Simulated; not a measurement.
## Is this Ga2GeO3 stable against decomposition?

All numbers below come from DFT PBE, scalar-relativistic, plane waves, PAW. All cells share a 420 eV cutoff and Γ-centred k meshes spaced at most about 0.3 Å⁻¹ (about 0.25 or finer for metals, 2π included). No spin polarisation.

Formation energies are uncorrected and refer to the elements' standard structures at the same level (O₂ as a molecule).

Temperature and zero-point effects are left out.

The competitors are the elements and 8 reference phases of this chemical system (from databases or known types: Ga2O, Ga2O3, Ga3Ge, Ga4GeO8, GaGe, GaGe3, GaO, GeO2), relaxed at the same level; other known phases may be missing.

The candidate was reached from: Ce2AlFe3 type (R-3m).

```cif
data_structure
_symmetry_space_group_name_H-M 'P 1'
_symmetry_Int_Tables_number 1
_cell_length_a 4.2933
_cell_length_b 4.2933
_cell_length_c 4.2933
_cell_angle_alpha 85.277
_cell_angle_beta 85.277
_cell_angle_gamma 85.277
_cell_volume 78.37
loop_
_atom_site_label
_atom_site_type_symbol
_atom_site_fract_x
_atom_site_fract_y
_atom_site_fract_z
_atom_site_occupancy
Ga1 Ga 0.66352 0.66352 0.66352 1
Ga2 Ga 0.33648 0.33648 0.33648 1
Ge1 Ge 0.00000 0.00000 0.00000 1
O1 O 0.50000 0.00000 0.00000 1
O2 O 0.00000 0.50000 0.00000 1
O3 O 0.00000 0.00000 0.50000 1
```

**Question.** Into what would it decompose?

**Answer.** Its formation energy is -0.795 eV/atom. The lowest competing mixture at this composition is this:

```json
{"phase": "Ge", "space group": "-", "source": "element", "share of atoms": "0.1667", "ΔE_f (eV/atom)": "-0.0032"}
{"phase": "Ga2O3", "space group": "C2/m (No. 12)", "source": "Materials Project", "share of atoms": "0.8333", "ΔE_f (eV/atom)": "-1.823"}
```

The lowest database cell of Ge (-0.0032) lies slightly below the reference, hence the non-zero entry.

The mixture lies at -1.520 eV/atom, and the candidate lies 0.72 eV/atom above it. The candidate matches no cell in the subsets of the Crystallography Open Database and the Materials Project at hand. The margin is far too high for a likely synthesis.
